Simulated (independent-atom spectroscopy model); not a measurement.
## X-ray reflectivity of C / InP

Calculated: specular X-ray reflectivity by Parratt recursion with Névot-Croce roughness and Henke factors; no beam divergence or background; θ is the grazing angle of incidence, not 2θ. Photon energy 8047.8 eV; layers from the top.

```tsv
layer	density (g/cm³)	thickness (nm)	roughness of its top (nm)
C	2.19	7.32	0.32
InP	4.81	substrate	0.89
```

```csv
θ (°),log₁₀ R
0.1,-0.01
0.15,-0.01
0.2,-0.02
0.25,-0.06
0.3,-0.47
0.35,-1.86
0.4,-2.98
0.45,-2.55
0.5,-2.38
0.55,-2.37
0.6,-2.45
0.65,-2.58
0.7,-2.78
0.75,-3.02
0.8,-3.34
0.85,-3.75
0.9,-4.26
0.95,-4.56
1,-4.34
1.05,-4.13
1.1,-4.03
1.15,-4.01
1.2,-4.04
1.25,-4.13
1.3,-4.26
1.35,-4.43
1.4,-4.62
1.45,-4.81
1.5,-4.95
1.55,-5.02
1.6,-5.03
1.65,-5.02
1.7,-5.03
1.75,-5.05
1.8,-5.10
1.85,-5.17
1.9,-5.25
1.95,-5.34
2,-5.44
2.05,-5.52
2.1,-5.59
2.15,-5.65
2.2,-5.70
2.25,-5.74
2.3,-5.79
2.35,-5.84
2.4,-5.89
2.45,-5.95
2.5,-6.01
2.55,-6.08
2.6,-6.14
2.65,-6.20
2.7,-6.26
2.75,-6.31
2.8,-6.37
2.85,-6.42
2.9,-6.48
2.95,-6.53
3,-6.59
3.05,-6.64
```

The reflectivity stays below one half from 0.3° on. Away from its ends the grid shows 2 minima deeper than 0.02 in log₁₀ R, and log₁₀ R is -6.6 at 3.05°.
